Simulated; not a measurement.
Simulated powder pattern, Cu Kα, λ = 1.54184 Å (kinematic, ideal powder, no thermal factors, no anomalous dispersion; the 30 strongest lines at most, above 1 %, up to 2θ = 90°):

```tsv
2θ (°)	I/Imax (%)
29.36	100
42.01	75
52.08	26
60.91	12
69.05	33
76.75	24
```

The pattern belongs to a structure relaxed with plane-wave PAW r²SCAN.

**Question.** Which compound is it?
(A) SiC, rock salt
(B) SnSe, rock salt
(C) BeS, rock salt
(D) CdTe, rock salt

**Answer.** D, CdTe, rock salt

**Question.** Give the lattice parameters.

**Answer.** a = 6.083 Å.

Space group Fm-3m (rock salt). This is a known high-pressure phase of the composition, computed here at zero pressure and temperature. The r²SCAN relaxation kept the symmetry of its start; whether a distortion lowers the energy is not shown. Spin–orbit coupling is left out wherever it is not named.

Potentials: the later of the program's two PAW sets.
